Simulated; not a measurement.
The cell is COD entry 1010655, as deposited and not checked against the literature; nothing was relaxed. It is an old determination, and later ones may differ.

Input and log of a run on RaF₂: DFT, PBE, all-electron LAPW, scalar-relativistic.

```yaml
crystal:
  lattice:
    - [0.0, 3.184, 3.184]
    - [3.184, 0.0, 3.184]
    - [3.184, 3.184, 0.0]
  atoms:
    - { symbol: Ra, position: [0.0, 0.0, 0.0] }
    - { symbol: F, position: [0.25, 0.25, 0.25] }
    - { symbol: F, position: [0.75, 0.75, 0.75] }
kpoints:
  mp_grid: { grid: [8, 8, 8] }
  band_path:
    path:
      - [0.0, 0.0, 0.0]
      - [0.5, 0.0, 0.5]
      - [0.625, 0.25, 0.625]
      - [0.375, 0.375, 0.75]
      - [0.0, 0.0, 0.0]
      - [0.5, 0.5, 0.5]
      - [0.5, 0.25, 0.75]
      - [0.5, 0.0, 0.5]
    npoints: 8
scf:
  occupations: { method: fermi_dirac, width: 0.02 }
hamiltonian:
  xc: pbe
  pseudopotentials: { kind: all_electron, lapw: { basis_error: 0.001 } }
output:
  forces: true
  stress: true
  eigenvalues: true
  populations: true
  dos: { projected: true, de: 0.2, e_range: [-14, 8] }
```

What the program printed:

```
Ra: projections on atomic orbitals take those of the free atom 1s2 2s2 2p6 3s2 3p6 3d10 4s2 4p6 4d10 4f14 5s2 5p6 5d10 6s2 6p6 7s2, of charge +0.00 (hamiltonian.pseudopotentials.projection_atoms)
F: projections on atomic orbitals take those of the free atom 1s2 2s2 2p5, of charge +0.00 (hamiltonian.pseudopotentials.projection_atoms)
LAPW: plane waves up to 7.484 Å⁻¹, error target 1.0e-3 eV per atom; small_component_spin mean_spin; F in spheres of 1.274 Å, 7 of its electrons in bands, Dirac shells []; Ra in spheres of 1.483 Å, 42 of its electrons in bands, Dirac shells []
Engine: dft
Pseudopotentials: kind: all_electron
Pseudopotential: Ra, LAPW, valence charge 42, Koelling and Harmon's equation, gaussian nucleus
Pseudopotential: F, LAPW, valence charge 7, Koelling and Harmon's equation, gaussian nucleus
Functional definition: PBE
  parameter kappa = 0.804
  parameter beta = 0.06672455060314922
  exchange = pbe_x(kappa = kappa, mu = beta*pi^2/3)
  correlation = pbe_c(beta = beta)
Crystal: 3 atoms, lattice volume = 64.558 Å³
Basis set: ecut = 213.3838402382941 eV, 459 PW (Γ), exchange–correlation at level 2
Bands: 34, of which v1, the nominal top of the filled ones, is band 28 counted from 1 (27 counted from 0)
Symmetry: 48 space group operations
Space group: Fm-3m (ITA 225), of the structure as read, at distance tolerance 4.0e-5 Å
k-points: 29 of 512
Non-local potential: Ra, projectors of the file, none
Non-local potential: F, projectors of the file, none
Initial density: superposition of atomic densities (chi_scale 0.1, normalization cell, long waves kept (reshape's long-wave potential 0.00 eV rms))
Initial wavefunctions: plane waves of lowest kinetic energy (no species holds an atomic orbital)
Functional: x = pbe(κ = 0.804, μ = 0.2195149727645171), c = pbe(β = 0.06672455060314922)
iter 1 solved again at ethr=2.51e-3 eV; its pass at ethr=1.00e-1 eV (dr2=1.41e0 eV) is discarded
SCF iter   1: F=—  HF=-684724.620509 eV  |F-HF|=—  |Δ(HF+E_count)|=         —  Δρ=3.73e-2  dr2=1.41e0  ethr=2.51e-3  ⟨swp⟩=2.0  Hψ=6163  notcnv=0
preconditioner: auto → none  [insulator: Δε(μ)=7.857 eV  Ē_g=18.983 eV  σ=0.020 eV  W_gap=1.00  n_scr=14 (ndim 8)  ℏωp=22.6 eV  f_vac=0.122  D(μ)=0.00/eV (n_scr^D=0)  ε∞_Penn≈2.4]
iter 2 solved again at ethr=1.23e-4 eV; its pass at ethr=2.51e-3 eV (dr2=6.88e-2 eV) is discarded
SCF iter   2: F=—  HF=-684723.252002 eV  |F-HF|=—  |Δ(HF+E_count)|=    1.37e0  Δρ=6.96e-3  dr2=6.88e-2  ethr=1.23e-4  ⟨swp⟩=2.0  Hψ=5466  notcnv=0
SCF iter   3: F=—  HF=-684722.773784 eV  |F-HF|=—  |Δ(HF+E_count)|=   4.78e-1  Δρ=9.20e-3  dr2=9.29e-2  ethr=1.23e-4  ⟨swp⟩=3.2  Hψ=3517  notcnv=0
SCF iter   4: F=—  HF=-684722.787614 eV  |F-HF|=—  |Δ(HF+E_count)|=   1.38e-2  Δρ=9.22e-4  dr2=1.07e-3  ethr=1.23e-4  ⟨swp⟩=3.3  Hψ=3259  notcnv=0
SCF iter   5: F=—  HF=-684722.785925 eV  |F-HF|=—  |Δ(HF+E_count)|=   1.69e-3  Δρ=4.49e-4  dr2=2.25e-4  ethr=1.91e-6  ⟨swp⟩=2.9  Hψ=3186  notcnv=0
SCF iter   6: F=—  HF=-684722.785565 eV  |F-HF|=—  |Δ(HF+E_count)|=   3.60e-4  Δρ=1.06e-4  dr2=1.05e-5  ethr=4.01e-7  ⟨swp⟩=3.0  Hψ=3258  notcnv=0
SCF iter   7: F=—  HF=-684722.785535 eV  |F-HF|=—  |Δ(HF+E_count)|=   3.01e-5  Δρ=1.80e-5  dr2=2.72e-7  ethr=1.88e-8  ⟨swp⟩=2.8  Hψ=3046  notcnv=0
SCF iter   8: F=-684722.785535 eV  HF=-684722.785535 eV  |F-HF|=1.28e-9  |Δ(HF+E_count)|=   3.39e-8  Δρ=2.63e-6  dr2=4.13e-9  ethr=4.86e-10  ⟨swp⟩=3.0  Hψ=3153  notcnv=0
SCF 1 converged in 8 iterations: F = -684722.785535 eV  dr2 = 4.13e-9
NSCF: frozen V_eff on 57 k-points
SCF converged after 8 iterations
Free energy (F): -684722.785535 eV
Harris-Foulkes:  -684722.785535 eV  (|F-HF|=1.28e-9)
Internal energy: -684722.785535 eV  (E = F + TS)
E sigma→0 (E₀):  -684722.785535 eV
Fermi energy:    9.391603 eV
--- Per-component energies (eV) ---
  E_band       = -5431.943308
  E_kinetic    = 808960.394764
  E_xc         = -12527.624780
  E_electrostatic = -1481155.555519  (all electrons and nuclei)
  E_smearing   = -0.000000  (= −TS)
  E_closure    = 0.000000  (closes the sum)
  E_atoms      = -684706.453984  (free atoms, spherical and without spin; not in F)
  Σ components = -684722.785535   (vs F -684722.785535, Δ=0.00e0)
  Basis errors (estimates in eV, not in F): energy 3.4e-4 per atom: plane waves 3.1e-4 (1.7e-4 summed), levels above the bands 3.8e-199, relativity 3.4e-8, radial functions 3.4e-5, core shells 1.5e-9; eigenvalues (radial functions only) 3.5e-5; not estimated: angular momenta, meshes, grids; target (lapw.basis_error) 1.0e-3; muffin-tin radii F 1.274 Å, Ra 1.483 Å
--- Forces (eV/Å), atoms counted from 1 ---
  atom   1  Ra     0.00000000     0.00000000     0.00000000
  atom   2  F      0.00000000    -0.00000000    -0.00000000
  atom   3  F      0.00000000    -0.00000000     0.00000000
  max |Σ_I F_I| component: 4.63e-18 eV/Å
--- Stress (GPa, compression-positive) ---
        1.823230       0.000000       0.000000
        0.000000       1.823230       0.000000
        0.000000       0.000000       1.823230
  P = ⅓ Tr σ = 1.8232 GPa (18.232 kbar)
--- Band table (eV; the first three rows and the last of 29) ---
  k-point 0: bands = ["-255.7279", "-255.7279", "-255.7279", "-255.7261", "-255.7261", "-255.7261", "-255.7238", "-225.1756", "-142.6949", "-142.6949", "-142.6949", "-52.4471", "-52.4471", "-52.4424", "-52.4424", "-52.4424", "-18.4355", "-12.7362", "-12.6828", "-0.0365", "-0.0365", "-0.0365", "4.8771", "4.8771", "4.8771", "6.1550", "6.1550", "6.1550", "12.3904", "16.1274", "16.1274", "18.2375", "18.2375", "18.2375"]
  k-point 1: bands = ["-255.7279", "-255.7279", "-255.7279", "-255.7261", "-255.7261", "-255.7261", "-255.7238", "-225.1756", "-142.6949", "-142.6949", "-142.6949", "-52.4471", "-52.4471", "-52.4424", "-52.4424", "-52.4424", "-18.4203", "-12.7567", "-12.6938", "-0.0921", "-0.0711", "-0.0711", "4.9408", "4.9408", "5.0445", "6.0388", "6.1497", "6.1497", "12.7827", "16.0649", "16.0649", "17.9959", "18.2644", "18.2644"]
  k-point 2: bands = ["-255.7279", "-255.7279", "-255.7279", "-255.7261", "-255.7261", "-255.7261", "-255.7238", "-225.1756", "-142.6949", "-142.6949", "-142.6949", "-52.4471", "-52.4471", "-52.4424", "-52.4424", "-52.4424", "-18.3829", "-12.8044", "-12.7226", "-0.2135", "-0.1513", "-0.1513", "5.0813", "5.0813", "5.4365", "5.8147", "6.1493", "6.1493", "13.7100", "15.9674", "15.9674", "17.3329", "18.3722", "18.3722"]
  k-point 28: bands = ["-255.7279", "-255.7279", "-255.7279", "-255.7261", "-255.7261", "-255.7261", "-255.7238", "-225.1756", "-142.6949", "-142.6949", "-142.6949", "-52.4472", "-52.4471", "-52.4424", "-52.4424", "-52.4423", "-18.2926", "-12.8545", "-12.8545", "-0.5963", "-0.2594", "-0.2594", "5.0256", "5.9224", "5.9641", "5.9735", "6.0259", "6.0259", "13.8421", "16.5614", "16.6706", "16.6706", "19.2066", "19.2066"]
--- Löwdin populations: 3 sites ---
  site symbol       q [e]
     0     Ra     86.2094
     1      F      9.7904
     2      F      9.7904
  spilling = 0.001979 (of n_electrons = 106.000000)
```

Run time: the run behind this (3 atoms in its input) took 37 s of wall time on one thread (processor not recorded). The program was a development build.
